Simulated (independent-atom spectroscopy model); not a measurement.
Model calculation of the angle-resolved photoelectron peak ratio of a uniform film on a substrate, with effective attenuation lengths from TPP-2M inelastic mean free paths (nominal band gaps) corrected for elastic scattering by the single-scattering albedo, Dirac-Hartree-Slater cross sections, magic-angle geometry in the dipole approximation. Angles are from the surface normal. Film GaN (5.44 g/cm³) on MgO (3.58 g/cm³), photon energy 1253.6 eV, peaks Ga 3p3/2 (film) and O 1s (substrate).

Attenuation lengths: 1.87 nm for the film peak in the film, 1.26 nm for the substrate peak in the film and 1.59 nm in the substrate.

Q: The model is R = R∞·[1 − exp(−d/(L_f cos θ))]/exp(−d/(L_s cos θ)), with L_f and L_s the lengths of the film and substrate peaks in the film, and R∞ = 0.5789 the ratio of the two bulk signals. How thick is the film?

```
emission angle (°)  film/substrate ratio
                 0                 0.815
                10                 0.837
                20                 0.909
                30                  1.05
                40                  1.33
                45                  1.56
                50                  1.91
                55                  2.46
```

A: d = 1.3 nm. At normal emission 1 − exp(−d/L_f) = 0.501 and exp(−d/L_s) = 0.356, which gives R ≈ 0.815.
